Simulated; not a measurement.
# AlP: computed property card

AlP:
```
AlP
1.0
    3.82094     0.00000     0.00000
   -1.91047     3.30903     0.00000
    0.00000     0.00000     8.63262
Al P
3 3
Direct
  0.50000   0.00000   0.50000
  0.00000   0.50000   0.16667
  0.50000   0.50000   0.83333
  0.50000   0.00000   0.00000
  0.00000   0.50000   0.66667
  0.50000   0.50000   0.33333
```

Space group P6_222 (No. 180); conventional cell a = b = 3.821 Å, c = 8.633 Å, α = β = 90.00°, γ = 120.00°.

Method: PBEsol in a plane-wave PAW code. The cell and atoms are relaxed at this level. Other levels are named where they apply.

**Cell and energy**

```
Quantity                                                       Value
-----------------------------------------------------  -------------
Volume per atom                                             18.19 Å³
Density                                                   2.65 g/cm³
Formation energy from the elements (no fitted shifts)  -0.40 eV/atom
```

**Electronic structure**

```
Item                                                                     Result
----------------------------------------  -------------------------------------
Band gap                                                     0.84 eV (indirect)
Valence-band maximum                                                       at Γ
Conduction-band minimum                             at M (3 equivalent valleys)
Smallest direct gap on the standard path                                1.93 eV
Electron effective mass                   0.14, 0.40, 1.5 mₑ (principal values)
Hole effective mass                        0.15, 7.9, 7.9 mₑ (principal values)
```

**Mechanics**

```
Quantity                                                                                                       Result
-----------------------------------------------------------  --------------------------------------------------------
Bulk modulus (Birch–Murnaghan fit)                                                                           95.7 GPa
Pressure derivative B′                                                                                            4.1
Elastic constants (relaxed ions, GPa)                        C11 = 157, C12 = 55.6, C13 = 66.2, C33 = 182, C44 = 50.0
Mechanical stability                                                           stable (all eigenvalues of C positive)
Hill bulk and shear moduli                                                                          96.4 and 50.6 GPa
Young's modulus                                                                                               129 GPa
Poisson's ratio                                                                                                  0.28
Debye temperature from the elastic constants                                                                    552 K
Piezoelectric stress constants (proper, relaxed ions, C/m²)                                   e14 = 0.12, e25 = -0.12
```

**Dielectric response**

```
Item                                                                          Value
--------------------------------------------------------  -------------------------
Electronic dielectric constant ε∞ (DFPT)                  12.6 (xx = yy), 14.0 (zz)
Static dielectric constant ε0 (ions relaxed, cell fixed)  21.8 (xx = yy), 18.0 (zz)
Born charges (a third of the trace)                             Al +2.70, P -2.70 e
```

**Phonons**

```
Property                                                             Value
--------------------------------------------------  ----------------------
Highest zone-centre frequency (without LO–TO term)                468 cm⁻¹
Zone-centre stability                               no imaginary mode at Γ
```

The start of the workflow was typed in or built on a structure type; neither database checked (COD, Materials Project) lists it. It is not the phase usual at ambient conditions (space group No. 216). The cell was relaxed with PBEsol under the symmetry of its start. Signs of piezoelectric constants follow the polarity of the cell as given. The references are the lowest solids computed at this level, not always the standard phases.

Potentials: the earlier of the program's two PAW sets. The files were generated under PBE; for other functionals the program regenerates the frozen cores, and for LDA and PBEsol the local potential too.
